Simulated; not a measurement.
## Symmetry broken, then relaxed in Ta$_{3}$Ru

Method: DFT r2SCAN, scalar-relativistic, plane waves, PAW. Cutoff 500 eV, Γ-centred 8×8×6 k-points, Gaussian smearing of 0.15 eV. Spin–orbit coupling is left out, which can shift energies with elements as heavy as these. No spin polarisation. Energies are free energies at this smearing, counted from the undisturbed cell; pressure is positive in compression.

Zero of the scan (relaxed at this level; it needn't be the usual structure):

```xyz
8
Lattice="0.0000 -3.2145 -3.2145 0.0000 3.2145 -3.2145 6.4290 0.0000 0.0000" Properties=species:S:1:pos:R:3 pbc="T T T"
Ta    4.8218    1.6073   -1.6073
Ta    1.6073   -1.6073   -1.6073
Ta    1.6073    1.6073   -1.6073
Ta    4.8218   -1.6073   -1.6073
Ta    0.0000    0.0000   -3.2145
Ta    3.2145    0.0000    0.0000
Ru    3.2145    0.0000   -3.2145
Ru    0.0000    0.0000    0.0000
```

The atoms are displaced (Å, in the unstrained cell):

```tsv
atom	ux	uy	uz
Ta1	0.074	0.428	0.026
Ta2	-0.074	-0.428	-0.026
Ta3	-0.256	0.244	0.272
Ta4	0.256	-0.244	-0.272
Ta5	0.445	0.130	0.403
Ta6	-0.445	-0.130	-0.403
Ru7	-0.161	0.242	-0.037
Ru8	0.161	-0.242	0.037
```

Cell and atoms are then relaxed.

Task: Does the relaxation return to the undisturbed structure?

Result: Yes (up to a choice of domain or origin): same space group and volume, and an energy 0.0 meV/atom from it. The disturbance itself cost 1006.1 meV/atom. The final space group reads Fm-3m (tolerance 0.05 Å) and the volume changes by 0.04 %.

Final structure:

```
CELL_PARAMETERS angstrom
-0.00009 -3.21557 -3.21596
0.00036 3.21622 -3.21661
6.42521 0.00044 -0.00027
ATOMIC_POSITIONS crystal
Ta 0.00001 0.50003 0.75001
Ta 0.49998 0.99996 0.24999
Ta 0.00004 0.50001 0.25001
Ta 0.49999 0.99999 0.75000
Ta 0.50004 0.49993 0.99999
Ta 0.99994 0.00006 0.50000
Ru 0.49997 0.50007 0.49998
Ru 0.00002 0.99994 0.00001
```

The relaxation, step by step (energy from the first step; small jumps at an unchanged geometry come where the plane waves are selected anew for the new cell):

```
step  ΔE (meV/atom) largest force component (eV/Å) pressure (GPa)
   1            0.0                           5.011           25.70
   2         -449.7                           3.099           -0.80
   3         -691.6                           1.662           -1.00
   4         -850.9                           1.928           -0.04
   5         -990.5                           0.387           -0.08
   6        -1005.1                           0.011            0.18
   7        -1006.1                           0.003            0.01
   8        -1006.1                           0.003            0.01
```

Frames along the relaxation (Å, eV/Å):

```xyz
8
Lattice="0.000 -3.215 -3.215 0.000 3.215 -3.215 6.429 0.000 0.000" Properties=species:S:1:pos:R:3:forces:R:3 pbc="T T T" step=1
Ta    4.896    2.036   -1.581   -2.431   -2.680    0.570
Ta    1.533   -2.036   -1.633    1.844    3.299   -1.701
Ta    1.351    1.851   -1.335    1.986   -2.138    0.523
Ta    5.078   -1.851   -1.879   -1.614    2.126    0.524
Ta    0.445    0.130   -2.812   -4.818   -0.447    1.349
Ta    2.769   -0.130   -0.403    5.011    0.159   -0.144
Ru    3.054    0.242   -3.251    3.320   -0.515    2.062
Ru    0.161    2.972   -3.178   -3.298    0.195   -3.183
8
Lattice="-0.002 -3.336 -3.278 0.014 3.328 -3.270 6.474 0.016 -0.012" Properties=species:S:1:pos:R:3:forces:R:3 pbc="T T T" step=2
Ta    4.840    2.038   -1.613   -1.021   -1.499    0.303
Ta    1.620   -2.041   -1.703    0.923    1.295   -0.361
Ta    1.413    1.880   -1.359    1.521   -0.411   -0.334
Ta    5.039   -1.859   -1.907   -0.851    0.767    0.246
Ta    0.310    0.126   -2.853   -3.099   -0.083   -0.634
Ta    2.985   -0.120   -0.420    2.462    0.046    0.597
Ru    3.174    0.247   -3.255    1.477   -0.657    0.477
Ru    0.079    3.089   -3.295   -1.412    0.542   -0.293
8
Lattice="-0.002 -3.345 -3.203 0.028 3.378 -3.236 6.348 0.030 -0.025" Properties=species:S:1:pos:R:3:forces:R:3 pbc="T T T" step=3
Ta    4.708    1.978   -1.588    0.102   -1.045    0.065
Ta    1.640   -1.960   -1.673   -0.042    1.100    0.151
Ta    1.482    1.876   -1.411    1.033   -0.352   -0.726
Ta    4.851   -1.822   -1.832   -0.618    0.567    0.623
Ta    0.133    0.144   -2.882   -1.662   -0.347   -1.647
Ta    3.099   -0.100   -0.354    1.016    0.142    1.555
Ru    3.184    0.231   -3.168    0.506   -0.695   -0.585
Ru    0.025    3.187   -3.283   -0.336    0.629    0.564
8
Lattice="-0.002 -3.312 -3.089 0.032 3.427 -3.204 6.365 0.034 -0.030" Properties=species:S:1:pos:R:3:forces:R:3 pbc="T T T" step=4
Ta    4.728    1.890   -1.588    0.817   -0.396   -0.278
Ta    1.657   -1.828   -1.580   -0.821    0.770    0.074
Ta    1.572    1.837   -1.499    0.093   -0.257   -0.543
Ta    4.790   -1.743   -1.699    0.249    0.295    0.882
Ta   -0.003    0.142   -2.938    0.382   -0.591   -1.737
Ta    3.222   -0.058   -0.231   -0.799    0.405    1.928
Ru    3.230    0.203   -3.121   -0.488   -0.695   -1.041
Ru   -0.007    3.315   -3.226    0.567    0.469    0.714
8
Lattice="-0.001 -3.238 -3.121 0.021 3.328 -3.211 6.408 0.022 -0.020" Properties=species:S:1:pos:R:3:forces:R:3 pbc="T T T" step=5
Ta    4.805    1.699   -1.614    0.096   -0.050   -0.067
Ta    1.621   -1.644   -1.568   -0.358    0.226    0.024
Ta    1.607    1.687   -1.594    0.074   -0.083   -0.099
Ta    4.808   -1.619   -1.602    0.129    0.119    0.245
Ta    0.002    0.061   -3.131    0.211   -0.208   -0.387
Ta    3.217   -0.005   -0.042   -0.296    0.168    0.325
Ru    3.224    0.075   -3.173   -0.165   -0.219   -0.161
Ru    0.001    3.321   -3.212    0.309    0.046    0.121
8
Lattice="0.002 -3.215 -3.185 0.010 3.247 -3.217 6.423 0.009 -0.012" Properties=species:S:1:pos:R:3:forces:R:3 pbc="T T T" step=6
Ta    4.820    1.629   -1.617    0.006    0.001    0.002
Ta    1.605   -1.606   -1.595    0.001    0.003    0.003
Ta    1.612    1.626   -1.611   -0.001    0.001   -0.004
Ta    4.820   -1.601   -1.603   -0.011    0.007    0.007
Ta    0.006    0.017   -3.200   -0.003   -0.006   -0.003
Ta    3.211    0.004   -0.006    0.004    0.004    0.001
Ru    3.217    0.020   -3.207    0.002   -0.002   -0.003
Ru    0.010    3.248   -3.217    0.002   -0.008   -0.003
8
Lattice="0.000 -3.216 -3.216 0.000 3.216 -3.217 6.425 0.000 0.000" Properties=species:S:1:pos:R:3:forces:R:3 pbc="T T T" step=7
Ta    4.819    1.608   -1.609   -0.001   -0.001    0.001
Ta    1.606   -1.608   -1.608    0.000    0.000   -0.001
Ta    1.607    1.608   -1.609    0.000    0.001    0.001
Ta    4.819   -1.607   -1.608    0.001    0.001    0.000
Ta    0.000    0.000   -3.216    0.000    0.003   -0.001
Ta    3.213    0.001    0.000    0.000   -0.003   -0.001
Ru    3.213    0.001   -3.217    0.001   -0.002    0.001
Ru    0.000    3.216   -3.216   -0.001    0.001   -0.002
8
Lattice="0.000 -3.216 -3.216 0.000 3.216 -3.217 6.425 0.000 0.000" Properties=species:S:1:pos:R:3:forces:R:3 pbc="T T T" step=8
Ta    4.819    1.608   -1.609   -0.001   -0.001    0.001
Ta    1.606   -1.608   -1.608    0.000    0.001   -0.001
Ta    1.607    1.608   -1.609    0.000    0.001    0.001
Ta    4.819   -1.607   -1.608    0.001    0.001    0.000
Ta    0.000    0.000   -3.216    0.001    0.003   -0.001
Ta    3.213    0.001    0.000    0.000   -0.003   -0.001
Ru    3.213    0.001   -3.217    0.001   -0.002    0.001
Ru    0.000    3.216   -3.216   -0.001    0.001   -0.002
```

Cost: 3 runs of about 26 core-minutes in all, on Intel Xeon 6975P-C (Granite Rapids) (shared hosts).